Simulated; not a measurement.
MnF$_{2}$:
```cif
data_F8Mn4
_chemical_formula_sum 'Mn4 F8'
_space_group_name_H-M_alt 'P 1'
_space_group_IT_number 1
_cell_length_a 4.91598
_cell_length_b 5.80131
_cell_length_c 5.31904
_cell_angle_alpha 90.000
_cell_angle_beta 90.000
_cell_angle_gamma 90.000
loop_
_space_group_symop_operation_xyz
  'x, y, z'
loop_
_atom_site_label
_atom_site_type_symbol
_atom_site_fract_x
_atom_site_fract_y
_atom_site_fract_z
_atom_site_occupancy
Mn1 Mn 0.50000 0.83124 0.75000 1
Mn2 Mn 0.50000 0.16876 0.25000 1
Mn3 Mn 0.00000 0.66876 0.25000 1
Mn4 Mn 0.00000 0.33124 0.75000 1
F1 F 0.27221 0.88988 0.08102 1
F2 F 0.72779 0.11012 0.91898 1
F3 F 0.22779 0.61012 0.58102 1
F4 F 0.77221 0.38988 0.41898 1
F5 F 0.77221 0.61012 0.91898 1
F6 F 0.22779 0.38988 0.08102 1
F7 F 0.72779 0.88988 0.41898 1
F8 F 0.27221 0.11012 0.58102 1
```
The run is spin-polarised; directions of the spins, atom by atom: ↑ ↑ ↓ ↓ 0 0 0 0 0 0 0 0.

Relaxed with PBEsol.

Give the optical modes at the zone centre with their infrared activity from DFPT, PBEsol (plane waves, PAW).

Transverse frequencies, without the LO–TO term; a row sums one degenerate level.

| ω (cm⁻¹) | degeneracy | IR ((D/Å)²/amu) | activity |
|---|---|---|---|
| 94 | 1 | 1.52 | IR |
| 95 | 1 | 0.00 | IR-inactive |
| 104 | 1 | 0.00 | IR-inactive |
| 127 | 1 | 3.79 | IR |
| 129 | 1 | 0.00 | IR-inactive |
| 139 | 1 | 0.00 | IR-inactive |
| 159 | 1 | 1.11 | IR |
| 160 | 1 | 0.00 | IR-inactive |
| 162 | 1 | 0.00 | IR-inactive |
| 165 | 1 | 6.60 | IR |
| 168 | 1 | 0.00 | IR-inactive |
| 169 | 1 | 0.00 | IR-inactive |
| 191 | 1 | 0.00 | IR-inactive |
| 193 | 1 | 0.00 | IR-inactive |
| 205 | 1 | 8.06 | IR |
| 205 | 1 | 0.00 | IR-inactive |
| 235 | 1 | 0.00 | IR-inactive |
| 238 | 1 | 0.00 | IR-inactive |
| 271 | 1 | 0.06 | IR |
| 272 | 1 | 0.00 | IR-inactive |
| 273 | 1 | 0.00 | IR-inactive |
| 281 | 1 | 2.19 | IR |
| 288 | 1 | 0.00 | IR-inactive |
| 295 | 1 | 17.34 | IR |
| 298 | 1 | 0.00 | IR-inactive |
| 310 | 1 | 17.63 | IR |
| 349 | 1 | 19.20 | IR |
| 362 | 1 | 0.00 | IR-inactive |
| 370 | 1 | 0.00 | IR-inactive |
| 376 | 1 | 0.00 | IR-inactive |
| 390 | 1 | 1.62 | IR |
| 398 | 1 | 0.00 | IR-inactive |
| 450 | 1 | 0.00 | IR-inactive |

How high does the top mode go among those that the LO–TO term moves?

475 cm⁻¹ for q along x, 453 cm⁻¹ for q along y, 454 cm⁻¹ for q along z.

Space group Pbcn. The workflow started from a Materials Project entry (that database holds measured and hypothetical structures alike); the Crystallography Open Database copy checked does not list it. COD files the formula under space group No. 136. Its standing as an ambient phase is unchecked. Symmetry was held in the PBEsol relaxation, as lowered by the spin order; all optical modes at the zone centre are real, but stability against distortions at other wavevectors is not shown here. Spin order of the final state: antiferromagnetic, chosen from 4 collinear starts compared on coarse meshes (ties went to the first, and starts can fall back to one state), not a proven ground state. No Hubbard U is applied.

Potentials: the earlier of the program's two PAW sets. The files were generated under PBE; for other functionals the program regenerates the frozen cores, and for LDA and PBEsol the local potential too.
